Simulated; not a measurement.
A run. Input:

Input:
```yaml
crystal:
  lattice:
    - [0.0, 2.1898702085, 2.1898702085]
    - [2.1898702085, 0.0, 2.1898702085]
    - [2.1898702085, 2.1898702085, 0.0]
  atoms:
    - { symbol: C, position: [0.75, 0.75, 0.75] }
    - { symbol: Si, position: [0.0, 0.0, 0.0] }
kpoints:
  mp_grid: { grid: [11, 11, 11] }
  band_path:
    path:
      - [[0.0, 0.0, 0.0], [0.5, 0.0, 0.5], [0.625, 0.25, 0.625]]  # Γ-X-U
      - [[0.375, 0.375, 0.75], [0.0, 0.0, 0.0], [0.5, 0.5, 0.5], [0.5, 0.25, 0.75], [0.5, 0.0, 0.5]]  # K-Γ-L-W-X
      - [VBM, CBM]
    npoints: 18
basis: { xc_grid: 2 }
hamiltonian:
  xc: pbe
  pseudopotentials: { kind: paw }
scf:
  n_extra_bands: 8
  convergence: { dr2_threshold: 0.0000000001 }
  occupations: { method: fixed }
checkpoint: { write: static.run }
output:
  forces: true
  stress: true
  eigenvalues: true
  cutoff_correction: 700 eV
  dos:
    e_range: [-15.0, 12.0]
    de: 0.05
    nscf_kmesh: { grid: [16, 16, 16] }
    projected: { site_lists: { cell: [C, Si] } }
```

Output (shortened):

```
Pseudopotential: C, paw, valence charge 4
Pseudopotential: Si, paw, valence charge 4
Functional definition: PBE
Crystal: 2 atoms, lattice volume = 21.003 Å³
Basis set: ecut = 420 eV, 411 PW (Γ), exchange–correlation on 48×48×48 points (8 copies of the dense FFT grid, shifted against one another)
Bands: 12, of which v1, the nominal top of the filled ones, is band 4 counted from 1 (3 counted from 0)
Symmetry: 24 space group operations
Space group: F-43m (ITA 216), of the structure as read, at distance tolerance 2.8e-5 Å
k-points: 56 of 1331 (time reversal used)
SCF iter   1: F=—  HF=-887.160321 eV  |F-HF|=—  |Δ(HF+E_count)|=         —  Δρ=2.42e-3  dr2=1.32e-3  ethr=1.77e-3  ⟨swp⟩=4.9  Hψ=3807  notcnv=0  defer=308
preconditioner: auto → none
SCF iter   2: F=—  HF=-887.160197 eV  |F-HF|=—  |Δ(HF+E_count)|=   1.24e-4  Δρ=9.26e-4  dr2=1.25e-4  ethr=1.65e-5  ⟨swp⟩=2.6  Hψ=1351  notcnv=0  defer=330
SCF iter   3: F=—  HF=-887.160195 eV  |F-HF|=—  |Δ(HF+E_count)|=   2.44e-6  Δρ=3.71e-4  dr2=7.63e-6  ethr=1.56e-6  ⟨swp⟩=2.4  Hψ=719  notcnv=0  defer=303
SCF iter   4: F=—  HF=-887.160225 eV  |F-HF|=—  |Δ(HF+E_count)|=   2.99e-5  Δρ=4.60e-5  dr2=4.43e-7  ethr=9.54e-8  ⟨swp⟩=2.1  Hψ=786  notcnv=0  defer=190
SCF iter   5: F=—  HF=-887.160225 eV  |F-HF|=—  |Δ(HF+E_count)|=   3.94e-7  Δρ=3.23e-6  dr2=1.22e-9  ethr=5.54e-9  ⟨swp⟩=2.5  Hψ=733  notcnv=0  defer=147
SCF iter   6: F=-887.160225 eV  HF=-887.160225 eV  |F-HF|=3.65e-11  |Δ(HF+E_count)|=   1.90e-9  Δρ=5.24e-7  dr2=4.18e-11  ethr=1.25e-12  ⟨swp⟩=9.5  Hψ=3604  notcnv=0
SCF 1 converged in 6 iterations: F = -887.160225 eV  dr2 = 4.18e-11
NSCF: frozen V_eff on 16 k-points
NSCF: frozen V_eff on 16 k-points
NSCF: frozen V_eff on 16 k-points
NSCF: frozen V_eff on 12 k-points
NSCF: frozen V_eff on 5 k-points
NSCF: frozen V_eff on 11 k-points
NSCF: frozen V_eff on 9 k-points
NSCF: frozen V_eff on 5 k-points
NSCF: frozen V_eff on 11 k-points
NSCF: frozen V_eff on 6 k-points
NSCF: frozen V_eff on 4 k-points
NSCF: frozen V_eff on 2 k-points
NSCF: frozen V_eff on 5 k-points
NSCF: frozen V_eff on 2 k-points
NSCF: frozen V_eff on 6 k-points
NSCF: frozen V_eff on 4 k-points
NSCF: frozen V_eff on 2 k-points
NSCF: frozen V_eff on 6 k-points
NSCF: frozen V_eff on 4 k-points
NSCF: frozen V_eff on 2 k-points
NSCF: frozen V_eff on 5 k-points
NSCF: frozen V_eff on 2 k-points
NSCF: frozen V_eff on 5 k-points
NSCF: frozen V_eff on 2 k-points
NSCF: frozen V_eff on 4 k-points
NSCF: frozen V_eff on 3 k-points
NSCF: frozen V_eff on 6 k-points
NSCF: frozen V_eff on 2 k-points
NSCF: frozen V_eff on 3 k-points
NSCF: frozen V_eff on 129 k-points
NSCF: frozen V_eff on 145 k-points
SCF converged after 6 iterations
Free energy (F): -887.160225 eV
Harris-Foulkes:  -887.160225 eV  (|F-HF|=3.65e-11)
Internal energy: -887.160225 eV  (E = F + TS)
E sigma→0 (E₀):  -887.160225 eV
Estimated correction to a cutoff of 700 eV: -0.003351 eV
Fermi energy:    9.292684 eV
--- Per-component energies (eV) ---
  E_band       = 27.507479
  E_kinetic    = 134.917208
  E_local      = -105.317072  (includes V_loc(G=0)·N_el)
  E_nonlocal   = 51.664200
  E_hartree    = 32.203712
  E_xc         = -105.236924
  E_vxc        = -109.023105  (∫ρ·V_xc dr)
  E_paw        = -612.021208  (= ΣΔE_a)
  E_vpaw       = -9.141146  (= ΣTr[D̂ρ^β])
  E_aug_tail   = 0.000011  (compensation charges beyond the density's cutoff)
  E_ewald      = -283.370153
  E_smearing   =  0.000000  (= −TS)
  E_closure    =  0.000000  (closes the sum)
  Σ components = -887.160225   (vs F -887.160225, Δ=0.00e0)
  [band-id]    e_kinetic+e_local+e_nonlocal+2·e_hartree+e_vxc+e_vpaw+e_augmentation_tail = 27.507522   (vs E_band 27.507479, Δ=4.28e-5)
--- Forces (eV/Å), atoms counted from 1 ---
  atom   1  C      0.00000000     0.00000000     0.00000000
  atom   2  Si     0.00000000     0.00000000     0.00000000
  max |Σ_I F_I| component: 1.85e-16 eV/Å
--- Stress (GPa, compression-positive) ---
        0.000369       0.000000       0.000000
        0.000000       0.000369       0.000000
        0.000000       0.000000       0.000369
  P = ⅓ Tr σ = 0.0004 GPa (0.004 kbar)
--- Band table (eV; the first three rows and the last of 56) ---
  k-point 0: bands = ["-5.9944", "9.2927", "9.2927", "9.2927", "15.3324", "16.4995", "16.4995", "16.4995", "23.6973", "23.6973", "25.5347", "26.4254"]
  k-point 1: bands = ["-5.8347", "8.4430", "9.1812", "9.1812", "15.6078", "16.6828", "16.7029", "16.7029", "22.8753", "22.8753", "25.4919", "26.6478"]
  k-point 2: bands = ["-5.3616", "6.5935", "8.9142", "8.9142", "15.4331", "17.0611", "17.0611", "17.6955", "22.1336", "22.1336", "24.6930", "28.3737"]
  k-point 55: bands = ["-0.9189", "2.2744", "4.0823", "5.2330", "14.2756", "17.8999", "19.0490", "19.6430", "23.0795", "26.2210", "30.2838", "33.0085"]
```

Cost: roughly 8 core-seconds on shared cores.

Symmetry was held in the PBE relaxation; phonons on a q-mesh show no instability.

Potentials: the later of the program's two PAW sets.

The program is a plane-wave DFT code.
